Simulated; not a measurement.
How far is this Nb2H3 from the hull?

The calculation used DFT PBE, scalar-relativistic, plane waves, PAW. Settings: cutoff 420 eV, Γ-centred meshes spaced at most about 0.3 Å⁻¹, and about 0.25 Å⁻¹ or finer for metals (2π included), Gaussian smearing. No spin polarisation.

The zero of energy is the elements' standard structures at the same level (H₂ as a molecule); no fitted shifts are applied.

All energies are static (0 K, no zero-point motion). With hydrogen, zero-point motion can shift formation energies by some tens of meV/atom.

The competitors are the elements and 2 reference phases of this chemical system (from databases or known types: NbH, NbH2), relaxed at the same level; other known phases may be missing.

The candidate was reached from: random cell.

```cif
data_structure
_symmetry_space_group_name_H-M 'P4/mmm'
_symmetry_Int_Tables_number 123
_cell_length_a 5.8750
_cell_length_b 5.8750
_cell_length_c 3.1589
_cell_angle_alpha 90.000
_cell_angle_beta 90.000
_cell_angle_gamma 90.000
_cell_volume 109.03
loop_
_atom_site_label
_atom_site_type_symbol
_atom_site_symmetry_multiplicity
_atom_site_Wyckoff_symbol
_atom_site_fract_x
_atom_site_fract_y
_atom_site_fract_z
_atom_site_occupancy
Nb1 Nb 4 j 0.22668 0.22668 0.00000 1
H1 H 4 k 0.33515 0.33515 0.50000 1
H2 H 2 f 0.00000 0.50000 0.00000 1
```

Question: Into what would it decompose?

Answer: Its formation energy is 0.363 eV/atom. The lowest competing mixture at this composition is this:

| phase | space group | source | share of atoms | ΔE_f (eV/atom) |
| --- | --- | --- | --- | --- |
| Nb | - | element | 0.1000 | 0.000 |
| NbH2 | Fm-3m (No. 225) | COD | 0.9000 | -0.245 |

The mixture lies at -0.221 eV/atom, and the candidate lies 0.58 eV/atom above it. The candidate matches no cell in the subsets of the Crystallography Open Database and the Materials Project at hand. The margin is far too high for a likely synthesis.
